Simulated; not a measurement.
**Formation energy of AcIr₂, relaxed from a MoPt2-type start to space group I4/mmm (read at 0.02 Å)**

Computed with an electronic-structure code (plane waves, PAW, 600 eV cutoff): PBEsol, scalar-relativistic, no spin polarisation, 12×12×12 k-mesh, Gaussian smearing of 0.05 eV; PAW files: the program's generated set soft_2.

The cell came from substitution into a structure type; no database entry of this phase was matched, which doesn't show that none exists.

The structure is tetragonal, space group I4/mmm (No. 139). The conventional cell has a = 3.579 Å, b = 3.579 Å, c = 10.177 Å, α = 90.00°, β = 90.00°, γ = 90.00°. Ac (site symmetry 4/mmm) has 2 Ir at 2.87 Å as nearest neighbours. Ir (site symmetry 4mm) has 4 Ir at 2.61 Å and 1 Ac at 2.87 Å as nearest neighbours. (Neighbours are counted to 15 % beyond the shortest distance.)

The elements were computed in their standard states with the same datasets, cutoff and functional (metals past bismuth relaxed, though not below 94.5 % of their measured volumes, the rest of the way estimated from pressure and bulk modulus). Absolute energies hang on the potentials; compare differences alone.

Energy of the relaxed cell (3 atoms, smearing extrapolated to zero): -39456.265 eV. Elements, in eV/atom: Ac -15858.377, Ir -11799.038.

Q: What is the formation energy?

A: [-39456.265 − (1 × -15858.377 + 2 × -11799.038)] / 3 = 0.06 eV/atom, or 6 kJ per mole of atoms.

The value is for 0 K, without zero-point energy. A positive value means that this structure is unstable even against the elements at this level.

The calculation's cell holds 55 valence electrons, an odd number. Without magnetic order each band takes two, so one stays part-filled and the crystal must be a metal. (Only strong correlation, outside this picture, could make a Mott insulator of it.)

Spin–orbit coupling, which matters for such heavy elements, is left out.

Time and hardware: the PBEsol single point behind this (3 atoms in its input) needed 23 s (wall time) on 4 threads (processor not recorded). The program was a development build.
